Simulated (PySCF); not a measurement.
What different calculations give for C4H10O2 (SMILES COCC(C)O)

| quantity | value | level | conditions |
|---|---|---|---|
| highest occupied level | -6.01 eV | PBE/def2-TZVP, PySCF | [1] |
| highest occupied level | -6.35 eV | r2SCAN/def2-TZVP, PySCF | [1] |
| highest occupied level | -6.35 eV | r2SCAN/def2-TZVP, PySCF | [2] |
| orbital gap | 6.37 eV | PBE/def2-TZVP, PySCF | [1] |
| orbital gap | 7.38 eV | r2SCAN/def2-TZVP, PySCF | [1] |
| orbital gap | 7.32 eV | r2SCAN/def2-TZVP, PySCF | [2] |

[1] gas phase, geometry PBE0-D3(BJ)/def2-SVP. [2] gas phase, geometry PBE-D3(BJ)/def2-SVP.

Read each number with its level of theory.
